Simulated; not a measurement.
Relaxed-ion elastic tensor of MgF$_{2}$ (rutile, P4_2/mnm) in GPa (Voigt order), PBEsol (plane waves, PAW); density 3.14 g/cm³, 10.99 Å³ per atom.

```
 133  88.0  62.1   0.0   0.0   0.0
88.0   133  62.2   0.0   0.0   0.0
62.1  62.2   195   0.0   0.0   0.0
 0.0   0.0   0.0  51.7   0.0   0.0
 0.0   0.0   0.0   0.0  51.7   0.0
 0.0   0.0   0.0   0.0   0.0  93.9
```

Question: Is the crystal mechanically stable?

Answer: Yes: the smallest eigenvalue of C is 44.9 GPa.

Question: Work out the Voigt, Reuss and Hill averages.

Answer: K_V = 98.3, K_R = 97.6, K_H = 98.0; G_V = 56.0, G_R = 45.2, G_H = 50.6 GPa.

Question: Give Young's modulus, Poisson's ratio, Pugh's ratio and the universal anisotropy index.

Answer: E = 9KG/(3K + G) = 130 GPa; ν = 0.28; K/G = 1.93 (ductile by the Pugh limit of 1.75); A_U = 5G_V/G_R + K_V/K_R − 6 = 1.20.

Question: Estimate the sound speeds and the Debye temperature.

Answer: v_l = √((K + 4G/3)/ρ) = 7260 m/s, v_t = √(G/ρ) = 4020 m/s, mean 4470 m/s; Θ = (h/k)(3n/4πV)^(1/3) v_m = 599 K.

The cell was relaxed with PBEsol under the symmetry of its start; phonons on a q-mesh show no instability.

Potentials: the later of the program's two PAW sets.
